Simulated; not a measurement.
A Si vacancy in α-quartz SiO2, 71 atoms, charge −4

A calculation with the program (PAW, plane waves); the settings stand in the input.

Input:

```yaml
crystal:
  lattice:
    - [9.901639, 0.000000, 0.000000]
    - [-4.950819, 8.575071, 0.000000]
    - [0.000000, 0.000000, 10.885880]
  atoms:
    - { symbol: Si, position: [0.248462, 0.017133, 0.185133] }
    - { symbol: Si, position: [0.213919, 0.024280, 0.675311] }
    - { symbol: Si, position: [0.223833, 0.492379, 0.169299] }
    - { symbol: Si, position: [0.243579, 0.530955, 0.648161] }
    - { symbol: Si, position: [0.726789, 0.989290, 0.174159] }
    - { symbol: Si, position: [0.739828, 0.997383, 0.667748] }
    - { symbol: Si, position: [0.739820, 0.489551, 0.162512] }
    - { symbol: Si, position: [0.737876, 0.473286, 0.649130] }
    - { symbol: Si, position: [0.024505, 0.213799, 0.323966] }
    - { symbol: Si, position: [0.017179, 0.248495, 0.814152] }
    - { symbol: Si, position: [0.997652, 0.739785, 0.331582] }
    - { symbol: Si, position: [0.989293, 0.726508, 0.825077] }
    - { symbol: Si, position: [0.531119, 0.243521, 0.351119] }
    - { symbol: Si, position: [0.492466, 0.223570, 0.830054] }
    - { symbol: Si, position: [0.473675, 0.737908, 0.350085] }
    - { symbol: Si, position: [0.489514, 0.739688, 0.836819] }
    - { symbol: Si, position: [0.277119, 0.276999, 0.999590] }
    - { symbol: Si, position: [0.255573, 0.765611, 0.007384] }
    - { symbol: Si, position: [0.254841, 0.792459, 0.514785] }
    - { symbol: Si, position: [0.765797, 0.255595, 0.991939] }
    - { symbol: Si, position: [0.792546, 0.254516, 0.484436] }
    - { symbol: Si, position: [0.748931, 0.748861, 0.999612] }
    - { symbol: Si, position: [0.742705, 0.742473, 0.499692] }
    - { symbol: O, position: [0.228103, 0.134610, 0.093542] }
    - { symbol: O, position: [0.178066, 0.159165, 0.665393] }
    - { symbol: O, position: [0.187553, 0.614244, 0.096294] }
    - { symbol: O, position: [0.203774, 0.677547, 0.633559] }
    - { symbol: O, position: [0.717037, 0.125717, 0.098911] }
    - { symbol: O, position: [0.712509, 0.121772, 0.592724] }
    - { symbol: O, position: [0.697413, 0.613413, 0.101630] }
    - { symbol: O, position: [0.704032, 0.606749, 0.597660] }
    - { symbol: O, position: [0.384716, 0.084232, 0.286695] }
    - { symbol: O, position: [0.352152, 0.059361, 0.782056] }
    - { symbol: O, position: [0.342218, 0.587231, 0.278681] }
    - { symbol: O, position: [0.358313, 0.584665, 0.772939] }
    - { symbol: O, position: [0.859925, 0.058783, 0.275943] }
    - { symbol: O, position: [0.878690, 0.079584, 0.766723] }
    - { symbol: O, position: [0.882846, 0.579380, 0.258839] }
    - { symbol: O, position: [0.865764, 0.561413, 0.762716] }
    - { symbol: O, position: [0.521469, 0.317844, 0.473355] }
    - { symbol: O, position: [0.434052, 0.311578, 0.925995] }
    - { symbol: O, position: [0.416672, 0.825944, 0.445847] }
    - { symbol: O, position: [0.418931, 0.798493, 0.945649] }
    - { symbol: O, position: [0.956600, 0.270358, 0.442225] }
    - { symbol: O, position: [0.919922, 0.295327, 0.914978] }
    - { symbol: O, position: [0.898352, 0.780831, 0.425438] }
    - { symbol: O, position: [0.904449, 0.776532, 0.930865] }
    - { symbol: O, position: [0.159459, 0.178015, 0.333813] }
    - { symbol: O, position: [0.134831, 0.228177, 0.905571] }
    - { symbol: O, position: [0.122236, 0.712544, 0.406381] }
    - { symbol: O, position: [0.125679, 0.716701, 0.900399] }
    - { symbol: O, position: [0.677727, 0.203663, 0.365604] }
    - { symbol: O, position: [0.614387, 0.187351, 0.903051] }
    - { symbol: O, position: [0.607189, 0.704139, 0.401580] }
    - { symbol: O, position: [0.613415, 0.697307, 0.897666] }
    - { symbol: O, position: [0.059590, 0.352131, 0.217341] }
    - { symbol: O, position: [0.084224, 0.384573, 0.712480] }
    - { symbol: O, position: [0.079533, 0.878695, 0.232601] }
    - { symbol: O, position: [0.058921, 0.859635, 0.723292] }
    - { symbol: O, position: [0.584792, 0.358401, 0.226413] }
    - { symbol: O, position: [0.587290, 0.341831, 0.720614] }
    - { symbol: O, position: [0.561668, 0.865782, 0.236506] }
    - { symbol: O, position: [0.579367, 0.882690, 0.740468] }
    - { symbol: O, position: [0.311661, 0.433834, 0.073371] }
    - { symbol: O, position: [0.318027, 0.521230, 0.526022] }
    - { symbol: O, position: [0.295170, 0.919683, 0.084361] }
    - { symbol: O, position: [0.270658, 0.956455, 0.557099] }
    - { symbol: O, position: [0.798555, 0.418892, 0.053692] }
    - { symbol: O, position: [0.826058, 0.416324, 0.553463] }
    - { symbol: O, position: [0.776763, 0.904461, 0.068327] }
    - { symbol: O, position: [0.781082, 0.898018, 0.574127] }
  symmetry: { detect: false }
kpoints:
  mp_grid: { grid: [1, 1, 1], shift: [0.25, 0.25, 0.25] }
hamiltonian:
  xc: pbesol
total_charge: -4
scf:
  occupations: { method: fermi_dirac, width: 0.01 }
neb:
  images: 5
  f_tol: 0.06
  max_iterations: 90
  relax_end_points: true
  final_atoms:
    - { symbol: Si, position: [0.248462, 0.017133, 0.185133] }
    - { symbol: Si, position: [0.213919, 0.024280, 0.675311] }
    - { symbol: Si, position: [0.223833, 0.492379, 0.169299] }
    - { symbol: Si, position: [0.264640, 0.264640, 0.500000] }
    - { symbol: Si, position: [0.726789, 0.989290, 0.174159] }
    - { symbol: Si, position: [0.739828, 0.997383, 0.667748] }
    - { symbol: Si, position: [0.739820, 0.489551, 0.162512] }
    - { symbol: Si, position: [0.737876, 0.473286, 0.649130] }
    - { symbol: Si, position: [0.024505, 0.213799, 0.323966] }
    - { symbol: Si, position: [0.017179, 0.248495, 0.814152] }
    - { symbol: Si, position: [0.997652, 0.739785, 0.331582] }
    - { symbol: Si, position: [0.989293, 0.726508, 0.825077] }
    - { symbol: Si, position: [0.531119, 0.243521, 0.351119] }
    - { symbol: Si, position: [0.492466, 0.223570, 0.830054] }
    - { symbol: Si, position: [0.473675, 0.737908, 0.350085] }
    - { symbol: Si, position: [0.489514, 0.739688, 0.836819] }
    - { symbol: Si, position: [0.277119, 0.276999, 0.999590] }
    - { symbol: Si, position: [0.255573, 0.765611, 0.007384] }
    - { symbol: Si, position: [0.254841, 0.792459, 0.514785] }
    - { symbol: Si, position: [0.765797, 0.255595, 0.991939] }
    - { symbol: Si, position: [0.792546, 0.254516, 0.484436] }
    - { symbol: Si, position: [0.748931, 0.748861, 0.999612] }
    - { symbol: Si, position: [0.742705, 0.742473, 0.499692] }
    - { symbol: O, position: [0.228103, 0.134610, 0.093542] }
    - { symbol: O, position: [0.178066, 0.159165, 0.665393] }
    - { symbol: O, position: [0.187553, 0.614244, 0.096294] }
    - { symbol: O, position: [0.203774, 0.677547, 0.633559] }
    - { symbol: O, position: [0.717037, 0.125717, 0.098911] }
    - { symbol: O, position: [0.712509, 0.121772, 0.592724] }
    - { symbol: O, position: [0.697413, 0.613413, 0.101630] }
    - { symbol: O, position: [0.704032, 0.606749, 0.597660] }
    - { symbol: O, position: [0.384716, 0.084232, 0.286695] }
    - { symbol: O, position: [0.352152, 0.059361, 0.782056] }
    - { symbol: O, position: [0.342218, 0.587231, 0.278681] }
    - { symbol: O, position: [0.358313, 0.584665, 0.772939] }
    - { symbol: O, position: [0.859925, 0.058783, 0.275943] }
    - { symbol: O, position: [0.878690, 0.079584, 0.766723] }
    - { symbol: O, position: [0.882846, 0.579380, 0.258839] }
    - { symbol: O, position: [0.865764, 0.561413, 0.762716] }
    - { symbol: O, position: [0.521469, 0.317844, 0.473355] }
    - { symbol: O, position: [0.434052, 0.311578, 0.925995] }
    - { symbol: O, position: [0.416672, 0.825944, 0.445847] }
    - { symbol: O, position: [0.418931, 0.798493, 0.945649] }
    - { symbol: O, position: [0.956600, 0.270358, 0.442225] }
    - { symbol: O, position: [0.919922, 0.295327, 0.914978] }
    - { symbol: O, position: [0.898352, 0.780831, 0.425438] }
    - { symbol: O, position: [0.904449, 0.776532, 0.930865] }
    - { symbol: O, position: [0.159459, 0.178015, 0.333813] }
    - { symbol: O, position: [0.134831, 0.228177, 0.905571] }
    - { symbol: O, position: [0.122236, 0.712544, 0.406381] }
    - { symbol: O, position: [0.125679, 0.716701, 0.900399] }
    - { symbol: O, position: [0.677727, 0.203663, 0.365604] }
    - { symbol: O, position: [0.614387, 0.187351, 0.903051] }
    - { symbol: O, position: [0.607189, 0.704139, 0.401580] }
    - { symbol: O, position: [0.613415, 0.697307, 0.897666] }
    - { symbol: O, position: [0.059590, 0.352131, 0.217341] }
    - { symbol: O, position: [0.084224, 0.384573, 0.712480] }
    - { symbol: O, position: [0.079533, 0.878695, 0.232601] }
    - { symbol: O, position: [0.058921, 0.859635, 0.723292] }
    - { symbol: O, position: [0.584792, 0.358401, 0.226413] }
    - { symbol: O, position: [0.587290, 0.341831, 0.720614] }
    - { symbol: O, position: [0.561668, 0.865782, 0.236506] }
    - { symbol: O, position: [0.579367, 0.882690, 0.740468] }
    - { symbol: O, position: [0.311661, 0.433834, 0.073371] }
    - { symbol: O, position: [0.318027, 0.521230, 0.526022] }
    - { symbol: O, position: [0.295170, 0.919683, 0.084361] }
    - { symbol: O, position: [0.270658, 0.956455, 0.557099] }
    - { symbol: O, position: [0.798555, 0.418892, 0.053692] }
    - { symbol: O, position: [0.826058, 0.416324, 0.553463] }
    - { symbol: O, position: [0.776763, 0.904461, 0.068327] }
    - { symbol: O, position: [0.781082, 0.898018, 0.574127] }
```

Command:

```sh
dft run in.yaml --threads 4 --pin off --max-ram 61750MiB --runs-dir r --events-out ev --progress --plain --backend cuda --devices 0, --max-vram 37GiB
```

The end of the output:

```
End of that report.
Error: NEB band did not converge after 90 iterations, 2 of which met `neb.f_tol` and sent the band, or an image, back on the path (`neb.climbing`): max|band force component| = 6.65e-2 eV/Å (threshold 6.0e-2); raise `neb.max_iterations` in a new run, which can start from the last band evaluated (`neb.initial_path`, with `crystal.atoms` and `neb.final_atoms` set to its first and last images), add im
a run's events are kept only if it was started with --events-out <file>, and are in that file
```

No converged result was reached.

Cost: the PBEsol path search behind this (71 atoms in its input) lasted 9 min of wall time on one NVIDIA H100 GPU, with 4 threads of AMD EPYC 7R13. The host was shared with other jobs. The program was a development build.
